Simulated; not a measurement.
Problem. TaS₂ in space group P6_3/mmc (No. 194; Ta on 2a, S on 4f, Ta on 2b, S on 4f) is relaxed with LDA in a plane-wave PAW code. What lattice parameters of the conventional cell result?

Solution. a = 3.283 Å, c = 22.796 Å.

Problem. Give the free coordinates with the occupied sites.

Solution. In one choice of origin and axes:

```tsv
atom	site	symmetry	x	y	z
Ta	2a	-3m.	0.0000	0.0000	0.0000
S	4f	3m.	0.3333	0.6667	0.0675
Ta	2b	-6m2	0.0000	0.0000	0.2500
S	4f	3m.	0.6667	0.3333	0.1823
```

Problem. Is it a metal or does it have a gap at this level?

Solution. No gap at this level.

The start of the workflow was typed in or built on a structure type; the Crystallography Open Database files this formula in space group No. 194, but the cells were not matched. Whether it is the stable phase at ambient conditions was not checked. Symmetry was held in the LDA relaxation; its stability against distortions is not shown here. The run is not spin-polarised. A crystal of weakly bound layers computed without a dispersion correction: the cell and the soft elastic constants depend strongly on that. Spin–orbit coupling is left out wherever it is not named.

Potentials: the earlier of the program's two PAW sets. The files were generated under PBE; for other functionals the program regenerates the frozen cores, and for LDA and PBEsol the local potential too.
